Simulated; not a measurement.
## SiO₂: computed property card

SiO₂:
```
SiO2
1.0
    5.02806     0.00000     0.00000
    0.00000     5.02806     0.00000
    0.00000     0.00000     7.00967
Si O
4 8
Direct
  0.70192   0.70192   0.50000
  0.79808   0.20192   0.75000
  0.29808   0.29808   0.00000
  0.20192   0.79808   0.25000
  0.89804   0.76042   0.32164
  0.73958   0.39804   0.57164
  0.10196   0.23958   0.82164
  0.26042   0.60196   0.07164
  0.39804   0.73958   0.42836
  0.23958   0.10196   0.17836
  0.60196   0.26042   0.92836
  0.76042   0.89804   0.67836
```

Space group P4_12_12 (No. 92); conventional cell a = b = 5.0281 Å, c = 7.0097 Å, α = β = γ = 90.00°.

Method: the unnamed program at the PBEsol level (PAW). The cell and atoms are relaxed at this level. Other levels are named where they apply.

### Cell and energy

* **Volume per atom**: 14.77 Å³
* **Density**: 2.25 g/cm³
* **Formation energy from the elements (no fitted shifts)**: -2.81 eV/atom

### Electronic structure

Band gap: 5.57 eV (direct)
Valence-band maximum: at Γ
Conduction-band minimum: at Γ
Electron effective mass: 0.54 mₑ (isotropic)
Hole effective mass: 1.6, 1.9, 1.9 mₑ (principal values)
HSE06 gap on the PBEsol cell: 7.40 eV

### Mechanics

- Bulk modulus (Birch–Murnaghan fit) = 13.2 GPa
- Pressure derivative B′ = 3.4
- Elastic constants (relaxed ions, GPa) = C11 = 52.2, C12 = 3.1, C13 = -8.1, C33 = 43.8, C44 = 70.3, C66 = 26.0
- Mechanical stability = stable (all eigenvalues of C positive)
- Hill bulk and shear moduli = 13.3 and 39.5 GPa
- Young's modulus = 59.6 GPa
- Poisson's ratio = -0.25
- Debye temperature from the elastic constants = 543 K

### Dielectric response

* **Electronic dielectric constant ε∞ (DFPT)**: 2.28 (xx = yy), 2.27 (zz)
* **Born charges (a third of the trace)**: Si +3.34, O -1.67 e

The PBEsol relaxation kept the symmetry of its start. The references are the lowest solids computed at this level, not always the standard phases (solids in place of the gases).

Potentials: the earlier of the program's two PAW sets. The files were generated under PBE; for other functionals the program regenerates the frozen cores, and for LDA and PBEsol the local potential too.
